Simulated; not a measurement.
The relaxed structure here is a generated cell of Ta2Ge: the first start was made by placing the elements on the sites of a structure type, and the end was not matched to a known phase here, so it may be hypothetical.

The end point of a relaxation of Ta₂Ge. All values below come from r2SCAN (plane waves to 500 eV, PAW, scalar-relativistic).

```
CELL_PARAMETERS angstrom
      4.68969     0.00000     0.00000
     -2.34485     4.06139     0.00000
      0.00000     0.00000     2.76407
ATOMIC_POSITIONS crystal
  Ge 0.00000 0.00000 0.50000
  Ta 0.33333 0.66667 0.00000
  Ta 0.66667 0.33333 0.00000
```

Task: Find the space group and the Wyckoff positions (tolerance 0.01 Å).

Result: Space group P6/mmm (No. 191); a = b = 4.6897 Å, c = 2.7641 Å, α = β = 90.00°, γ = 120.00°

```tsv
atom	site	symmetry	x	y	z
Ge	1b	6/mmm	0.0000	0.0000	0.5000
Ta	2c	-6m2	0.3333	0.6667	0.0000
```

Task: Give the shortest distances between elements (the closest pairs, up to four, under 3.6 Å).

Result: Ta–Ta 2.71 Å; Ge–Ge 2.76 Å; Ge–Ta 3.04 Å.

```yaml
volume_per_atom: 17.55 Å³
band_gap: no gap (metallic)
Density of states at the Fermi level: about 0.55 states/eV/atom (0.05 eV Fermi–Dirac broadening, 12×12×17 k-mesh)
```

No spin polarisation in the result.

The run could not lower the symmetry of its start; a shaken copy of this end point relaxes with r2SCAN to Pmmn (No. 59), 0.74 eV/atom lower.
